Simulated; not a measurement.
Input, command and steps of a relaxation.

```yaml
crystal:
  lattice:
    - [-3.0447537725, -3.0447537725, 0.0]
    - [-1.5223768863, -1.5223768863, 2.9210294238]
    - [-6.0895075451, 3.0447537725, 0.0]
  atoms:
    - { symbol: C, position: [0.2863473884, 0.7606385566, 0.6666666667] }
    - { symbol: C, position: [0.953014055, 0.7606385566, 0.3333333333] }
    - { symbol: C, position: [0.6196807217, 0.7606385566, 1.0] }
    - { symbol: C, position: [0.046985945, 0.2393614434, 0.6666666667] }
    - { symbol: C, position: [0.7136526116, 0.2393614434, 0.3333333333] }
    - { symbol: C, position: [0.3803192783, 0.2393614434, 1.0] }
    - { symbol: Mo, position: [0.6666666667, 0.0, 0.6666666667] }
    - { symbol: Mo, position: [0.3333333333, 0.0, 0.3333333333] }
    - { symbol: Mo, position: [1.0, 0.0, 1.0] }
basis:
  ecutwfc: 420
kpoints:
  mp_grid: { grid: [10, 10, 10] }
hamiltonian:
  xc: pbesol
scf:
  occupations: { method: gaussian, width: 0.1 }
output:
  forces: true
  stress: true
  eigenvalues: true
relax:
  adjacent_minimum: "off"
  f_tol: 0.015
  max_steps: 60
  cell: { stress_tol: 0.15 }
```

```bash
dft run input.yaml --threads 2 --pin off --max-ram 5120MiB --backend cpu --events-out ev --progress --plain --runs-dir out
```

All numbers below come from DFT PBEsol, scalar-relativistic, plane waves, PAW.

Of 4 frames 3 are shown, positions in Å and forces in eV/Å; the SCF threshold varies from step to step. Steps run on the plane waves of an earlier cell, with a Pulay correction in the pressure. The basis is chosen afresh for the last frame, the zero of the energies, and at times for earlier ones too; energy and pressure can step there, also at an unchanged geometry. Where two frames share a geometry here, they differ by under 2 meV/atom and 0.3 GPa.

```xyz
9
Lattice="-3.0448 -3.0448 0.0000 -1.5224 -1.5224 2.9210 -6.0895 3.0448 0.0000" Properties=species:S:1:pos:R:3:forces:R:3 pbc="T T T" step=1 free_energy_over_end_meV_per_atom=0.06 pressure_GPa=-0.03
C    -6.0895    0.0000    2.2218    0.0000    0.0000    0.0560
C    -6.0895   -3.0448    2.2218    0.0000    0.0000    0.0560
C    -9.1343    0.0000    2.2218    0.0000    0.0000    0.0560
C    -4.5671    1.5224    0.6992    0.0000    0.0000   -0.0560
C    -4.5671   -1.5224    0.6992    0.0000    0.0000   -0.0560
C    -7.6119    1.5224    0.6992    0.0000    0.0000   -0.0560
Mo   -6.0895    0.0000    0.0000    0.0000    0.0000    0.0000
Mo   -3.0448    0.0000    0.0000    0.0000    0.0000    0.0000
Mo   -9.1343    0.0000    0.0000    0.0000    0.0000    0.0000
9
Lattice="-3.0477 -3.0477 0.0000 -1.5239 -1.5239 2.9200 -6.0903 3.0425 0.0000" Properties=species:S:1:pos:R:3:forces:R:3 pbc="T T T" step=2 free_energy_over_end_meV_per_atom=0.03 pressure_GPa=-0.08
C    -6.0920   -0.0035    2.2213    0.0000    0.0000    0.0364
C    -6.0937   -3.0495    2.2213    0.0000    0.0000    0.0364
C    -9.1380   -0.0052    2.2213    0.0000    0.0000    0.0364
C    -4.5681    1.5204    0.6987    0.0000    0.0000   -0.0364
C    -4.5699   -1.5256    0.6987    0.0000    0.0000   -0.0364
C    -7.6141    1.5186    0.6987    0.0000    0.0000   -0.0364
Mo   -6.0920   -0.0035    0.0000    0.0000    0.0000    0.0000
Mo   -3.0460   -0.0017    0.0000    0.0000    0.0000    0.0000
Mo   -9.1380   -0.0052    0.0000    0.0000    0.0000    0.0000
9
Lattice="-3.0498 -3.0498 0.0000 -1.5249 -1.5249 2.9180 -6.0911 3.0412 0.0000" Properties=species:S:1:pos:R:3:forces:R:3 pbc="T T T" step=4 free_energy_over_end_meV_per_atom=0.00 pressure_GPa=0.09
C    -6.0939   -0.0057    2.2202    0.0000    0.0000   -0.0040
C    -6.0968   -3.0527    2.2202    0.0000    0.0000   -0.0040
C    -9.1409   -0.0086    2.2202    0.0000    0.0000   -0.0040
C    -4.5690    1.5192    0.6978    0.0000    0.0000    0.0040
C    -4.5719   -1.5278    0.6978    0.0000    0.0000    0.0040
C    -7.6160    1.5163    0.6978    0.0000    0.0000    0.0040
Mo   -6.0939   -0.0057    0.0000    0.0000    0.0000    0.0000
Mo   -3.0470   -0.0029    0.0000    0.0000    0.0000    0.0000
Mo   -9.1409   -0.0086    0.0000    0.0000    0.0000    0.0000
```

Time: 120 s on 2 threads of Intel(R) Xeon(R) Processor @ 2.50GHz (Skylake/Cascade Lake) (shared host), peak memory 0.72 GiB.